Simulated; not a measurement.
HfMgO: balancing the decomposition

Method: DFT PBE, scalar-relativistic, plane waves, PAW. Settings: cutoff 420 eV, Γ-centred meshes spaced at most about 0.3 Å⁻¹, and about 0.25 Å⁻¹ or finer for metals (2π included), Gaussian smearing. No spin polarisation.

Formation energies are uncorrected and refer to the elements' standard structures at the same level (O₂ as a molecule).

All energies are static (0 K, no zero-point motion). These runs have no spin–orbit coupling, which can matter for Hf.

A trial structure of HfMgO (reached from: random cell; relaxed: space group P4mm (No. 99), a = 3.094 Å, c = 4.868 Å) has a formation energy of -1.387 eV/atom. At its composition the lowest mixture among the elements and 4 reference phases computed alike (others may be missing) consists of these:

| phase | source | ΔE_f (eV/atom) |
| --- | --- | --- |
| Hf (solid) | element | -0.001 |
| MgO (Fm-3m) | Materials Project | -2.685 |

The lowest database cell of Hf (-0.001) lies slightly below the reference, hence the non-zero entry.

Task: Write the balanced decomposition and find its energy per atom, per formula unit and per mole of formula units.

Result: Balancing Hf, Mg and O gives HfMgO → Hf + MgO. The left side holds 3 atoms, and the products take 1/3 (Hf) and 2/3 (MgO) of them. The mixture therefore lies at 1/3 × (-0.001) + 2/3 × (-2.685) = -1.790 eV/atom. The reaction energy is -1.790 − (-1.387) = -0.403 eV/atom. Times 3 atoms that is -1.209 eV per HfMgO, and times 96.485 it is -117 kJ per mole of HfMgO. Decomposition is downhill, so the trial structure is unstable against this mixture.
